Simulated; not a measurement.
HfGe₂:
```xyz
6
Lattice="1.9170 -7.4843 0.0000 1.9170 7.4843 0.0000 0.0000 0.0000 3.7941" Properties=species:S:1:pos:R:3 pbc="T T T"
Hf     1.9170     5.9152     2.8456
Hf     1.9170    -5.9152     0.9485
Ge     1.9170     0.9160     2.8456
Ge     1.9170    -0.9160     0.9485
Ge     1.9170     3.7380     0.9485
Ge     1.9170    -3.7380     2.8456
```

Relaxed with PBE. Special points in fractions of this cell's reciprocal vectors: Γ (0.000, 0.000, 0.000); Y (-0.500, 0.500, 0.000); C0 (-0.266, 0.734, 0.000); Σ0 (0.266, 0.266, 0.000); Z (0.000, 0.000, 0.500); A0 (0.266, 0.266, 0.500); E0 (-0.266, 0.734, 0.500); T (-0.500, 0.500, 0.500); S (0.000, 0.500, 0.000); R (0.000, 0.500, 0.500).

**Question.** List the band energies nearest the Fermi level at these points for PBE in a plane-wave PAW code.

**Answer.** In eV from the Fermi level; about four levels below and three above (degenerate sets whole), none deeper than 8.9 eV; points with the same levels are listed once.

```tsv
k	below	above
Γ	-2.19 -2.10 -2.08 -0.23	1.45 1.70 1.78
Y	-2.18 -1.91 -1.48 -0.04	1.40 1.40 1.53
C0	-1.49 -1.31 -0.61 -0.29	0.02 0.84 1.14
Z	-2.42 -2.42 -1.63 -1.63	0.10 0.10 0.38 0.38
A0	-3.33 -3.33 -2.35 -2.35	1.56 1.56 2.74 2.74
T	-0.58 -0.58 -0.16 -0.16	2.41 2.41 2.68 2.68
S	-1.46 -0.51 -0.23 -0.13	0.44 1.16 2.09
R	-3.26 -3.26 -2.38 -2.38	1.94 1.94 2.52 2.52
```

Space group Cmcm. The workflow started from a Materials Project entry (that database holds measured and hypothetical structures alike); the Crystallography Open Database files this formula in space group No. 63, but the cells were not matched. Its standing as an ambient phase is unchecked. Symmetry was held in the PBE relaxation; whether a distortion lowers the energy is not shown. No spin polarisation was allowed. Spin–orbit coupling is left out wherever it is not named.

Potentials: the earlier of the program's two PAW sets.
